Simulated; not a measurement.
**Question.** Volume from PBEsol minus that from r²SCAN (% of the latter), each on its own relaxed cell (plane waves, PAW; no spin–orbit coupling, no Hubbard U), over 12 phases of the class «phosphides, arsenides and antimonides»: what sign and size do you expect?

**Answer.** Mean -1.4 %, median -1.3 %, mean absolute 1.4 %; eight in ten lie between -2.1 and -0.7 %, and 0 % are above zero.

Some cases that may be named, with their rank among the 12 from the lowest: NbAs, I4_1md (Nb on 4a, As on 4a) -2.5 % (rank 1); P2W, Cmc2_1 (P on 4a, P on 4a, W on 4a) -2.1 % (rank 2); InAs, zinc blende -1.0 % (rank 8); GaSb, zinc blende -1.0 % (rank 9).

The phases are those computed here (of each formula those with measured values and the lowest at some level), not a balanced benchmark, and neither functional is the truth. Pairs that end in unlike spin orders or unlike minima (c/a over 6 % apart, 30 % for weakly bound crystals), magnets with 4f shells, solids of gases and phases set aside for tests are left out.

Standing as an ambient phase not checked: P2W, Cmc2_1 (P on 4a, P on 4a, W on 4a). All cells were relaxed under the symmetry of their starts (and spin orders); stability against distortions was not tested throughout. Named crystals with no word on spin ran without spin polarisation. Spin–orbit coupling is left out wherever it is not named.

Potentials: the earlier of the program's two PAW sets. The files were generated under PBE; for other functionals the program regenerates the frozen cores, and for LDA and PBEsol the local potential too.

The program is a plane-wave DFT code.
